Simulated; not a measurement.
# Metals for microwave surfaces, plasmonics and heat sinking

Surface loss at microwave frequencies, Drude damping in the near infrared and electronic heat conduction all follow from the resistivity and the plasma energy of a metal.

The reference row is fcc Ag. Frequency 100 GHz, photon energy 1.0 eV, T = 300 K, Lorenz number 2.44×10⁻⁸ WΩ/K². All rows are cubic metals, run without spin polarisation.

Levels of theory: resistivity, plasma energy, N(E_F): LDA, Boltzmann equation with harmonic phonons, 300 K, mean over directions.

Model: R_s = √(πfμ₀ρ) = 6.283 mΩ × √(f ρ); ħγ = ħε₀ω_p²ρ = 0.1345 meV × (ħω_p)² ρ; quality = ω/γ; κ_e = L₀T/ρ = 732/ρ.

```csv
crystal,ρ (μΩ·cm),ħω_p (eV),N(E_F) (states/eV/atom),surface resistance (mΩ),damping ħγ (meV),Drude quality,electronic κ (W/(m·K))
bcc Ta,12,9.4,1.23,220,143,7.0,61
TaC (rock salt),15,8.4,0.31,240,142,7.0,49
fcc Pt,7.1,9.2,1.97,170,80.8,12,100
bcc Li,13,6.8,0.48,230,80.9,12,56
bcc Mo,5.3,9.1,0.58,140,59.0,17,140
fcc Rh,4.0,10.4,1.18,130,58.2,17,180
fcc Al,2.4,12.5,0.39,97,50.4,20,310
bcc W,5.0,8.2,0.45,140,45.2,22,150
"fcc Ag, reference",1.6,9.4,0.26,79,19.0,53,460
fcc Cu,1.6,9.3,0.29,79,18.6,54,460
```

Spin–orbit coupling is left out unless named.

For bcc Mo, step by step:

- R_s = 6.283 × √(100 × 5.3) = 140 mΩ
- ħγ = 0.1345 × 9.1² × 5.3 = 59.0 meV
- Drude quality: 1000/59.0 = 17
- κ_e = 732/5.3 = 140 W/(m·K)

For fcc Ag, step by step:

1. R_s = 6.283 × √(100 × 1.6) = 79 mΩ
2. ħγ = 0.1345 × 9.4² × 1.6 = 19.0 meV
3. Drude quality: 1000/19.0 = 53
4. κ_e = 732/1.6 = 460 W/(m·K)

Ranking by Drude quality, highest first: fcc Cu (54 ± 10) ≈ fcc Ag (53 ± 9.9), bcc W (22 ± 4.1) ≈ fcc Al (20 ± 3.7) ≈ bcc Mo (17 ± 3.2) ≈ fcc Rh (17 ± 3.2), fcc Pt (12 ± 2.3) ≈ bcc Li (12 ± 2.3), bcc Ta (7.0 ± 1.3) ≈ TaC (7.0 ± 1.3). The ± follows from allowances picked for this note (resistivity 12 %, plasma energy 4 %, 12 % for the model), carried to first order and added in quadrature; ≈ joins neighbours closer than their two ± added in quadrature. On this figure 0 of 9 candidates do clearly better than the reference.

Wanted are high Drude quality and high plasma energy; no other row betters these on both counts: fcc Al (20, 12.5); fcc Ag (53, 9.4); fcc Cu (54, 9.3). The reference is on the front.

The usual expectation is that resistivity rises with N(E_F) (a high density of slow d states gives more final states to scatter into without carrying much current). These rows show that weakly (rank correlation 0.47 over 10 rows); without TaC it is 0.74.

Only phonon scattering is included, so films lose more. Interband absorption, often the larger optical loss, is outside the Drude quality. Resistivities move by up to 12 % from half the mesh. The rows are a sample of cubic metals; oxides, V to Ni (no spin in these runs) and Tl, Pb, Bi were not drawn. Limits of the draw: cubic metals without O, V to Ni, Tl, Pb or Bi. As a rule kept out of such tables: 4f compounds, open-shell compounds run without a Hubbard term, cells found unstable in the tests at hand, cells close to a higher symmetry, and runs set to a pressure or over 12 % in volume from the crystal's fullest run.
